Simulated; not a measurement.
### Question
TiFe (CsCl type, space group No. 221) is relaxed with LDA (plane waves, PAW). What lattice parameters of the conventional cell result?

### Answer
a = 2.885 Å.

Space group Pm-3m (CsCl type). The first step of the workflow began from a Materials Project structure, measured or hypothetical; the Crystallography Open Database files this formula in space group No. 221, but the cells were not matched. Whether it is the stable phase at ambient conditions was not checked. The cell was relaxed with LDA under the symmetry of its start; of distortions, only those at the zone centre were tested. The run is not spin-polarised.

Potentials: the later of the program's two PAW sets.
